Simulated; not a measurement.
LiBr (rock salt)

```
LiBr
1.0
    0.00000     2.74000     2.74000
    2.74000     0.00000     2.74000
    2.74000     2.74000     0.00000
Br Li
1 1
Direct
  0.00000   0.00000   0.00000
  0.50000   0.50000   0.50000
```

The slice is a {111} plane (indices of the conventional cell) through the point (0.000, 0.000, 0.000) (fractional), spanned by u = [100] and v = [-1 2 0] in vectors of this cell: u (3.87 Å) and v (6.71 Å, at 90° to u). It covers one period; positions are fractions (u, v).

Level of theory: r2SCAN (plane waves to 500 eV, PAW, scalar-relativistic). k mesh 10×10×10. Near the nuclei the fields are pseudised (PAW); where an atom keeps semicore shells as valence, they peak there. LiBr was relaxed with its symmetry unable to fall.

**Question.** Sketch the valence electron density on this plane as a map.

**Answer.** 
```
|78996421246998|
|99986310136899|
|99864210124689|
|76643100013466|
|44321100011234|
|22111122211112|
|00112344432110|
|00134667664310|
|01246899986421|
|01368999998631|
|12469987899642|
|12479971799742|
|12469987899642|
|01368999998631|
|01246899986421|
|00134667664310|
|00112344432110|
|22111122211112|
|44321100011234|
|76643100013466|
|99864210124689|
|99986310136899|
|78996421246998|
|17997421247997|
```
Scale: ten equal steps from -1.54 (start of '0') to 0.07 (end of '9'), in the order '0123456789'. Values: log₁₀ of the valence density in e/Å³. The map has 14 points along u (one character each, u = 0 at the left) and 24 along v (v = 0 in the bottom row). The scale is logarithmic, as a density can span decades between atoms and voids.
